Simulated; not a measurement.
ZrN:
Space group Fm-3m (No. 225); a = 4.5863 Å, b = 4.5863 Å, c = 4.5863 Å, α = 90.00°, β = 90.00°, γ = 90.00°

```
atom  site  symmetry       x       y       z
----  ----  --------  ------  ------  ------
Zr      4b      m-3m  0.5000  0.5000  0.5000
N       4a      m-3m  0.0000  0.0000  0.0000
```
(The calculation used a cell of 2 atoms; values per cell refer to that cell.)

Relaxed with r²SCAN.

Question: Which orbitals make up the states near the Fermi level in r²SCAN in a plane-wave PAW code?

Answer: Within 0.5 eV of the Fermi level: Zr 4d 79 %, N 2p 17 %. Projections are on Löwdin-orthogonalised atomic valence shells; empty p or d shells of many metals are not among them.

Question: Tabulate the density of states.

Answer: States/eV per cell of 2 atoms, in 0.25 eV bins, energy from the Fermi level.

```csv
E (eV),total,Zr 4d,N 2p,Zr 5s
-7.85,0.18,0.06,0.09,0.02
-7.60,0.33,0.11,0.17,0.03
-7.35,0.52,0.17,0.28,0.05
-7.10,0.92,0.28,0.52,0.09
-6.85,1.08,0.31,0.63,0.10
-6.60,1.18,0.31,0.71,0.11
-6.35,1.06,0.26,0.67,0.09
-6.10,1.14,0.33,0.72,0.06
-5.85,2.26,0.73,1.44,0.04
-5.60,2.59,0.79,1.69,0.03
-5.35,2.96,0.83,1.99,0.02
-5.10,3.58,0.95,2.43,0.01
-4.85,1.81,0.54,1.19,0.00
-4.60,1.35,0.39,0.91,0.00
-4.35,1.09,0.28,0.77,0.00
-4.10,0.88,0.20,0.65,0.00
-3.85,0.67,0.11,0.53,0.00
-3.60,0.25,0.03,0.21,0.00
-3.35,0.11,0.02,0.09,0.00
-3.10,0.07,0.03,0.04,0.00
-2.85,0.08,0.06,0.02,0.00
-2.60,0.12,0.08,0.03,0.00
-2.35,0.16,0.12,0.04,0.00
-2.10,0.20,0.15,0.05,0.00
-1.85,0.25,0.18,0.06,0.00
-1.60,0.29,0.22,0.07,0.00
-1.35,0.34,0.25,0.07,0.00
-1.10,0.38,0.29,0.08,0.00
-0.85,0.43,0.34,0.09,0.00
-0.60,0.50,0.39,0.09,0.00
-0.35,0.58,0.46,0.10,0.00
-0.10,0.64,0.50,0.11,0.01
0.15,0.67,0.53,0.12,0.01
0.40,0.71,0.56,0.12,0.01
0.65,0.76,0.60,0.13,0.01
0.90,0.82,0.65,0.13,0.01
1.15,0.79,0.64,0.11,0.01
1.40,0.85,0.69,0.12,0.01
1.65,0.92,0.75,0.13,0.01
1.90,0.98,0.82,0.12,0.01
2.15,1.12,0.94,0.14,0.01
2.40,1.31,1.09,0.17,0.01
2.65,1.50,1.26,0.18,0.02
2.90,1.90,1.59,0.23,0.02
3.15,2.57,2.15,0.32,0.03
3.40,1.99,1.68,0.21,0.03
3.65,1.80,1.52,0.17,0.04
3.90,1.67,1.39,0.15,0.05
4.15,1.84,1.52,0.16,0.06
4.40,1.82,1.50,0.13,0.07
4.65,1.26,0.86,0.13,0.08
```

The r²SCAN relaxation kept the symmetry of its start. The run is not spin-polarised. With an odd number of electrons in the cell and no spin polarisation, the count alone makes it a metal. Scalar-relativistic: spin–orbit coupling is off unless named, which matters more the heavier the elements.

Potentials: the earlier of the program's two PAW sets.
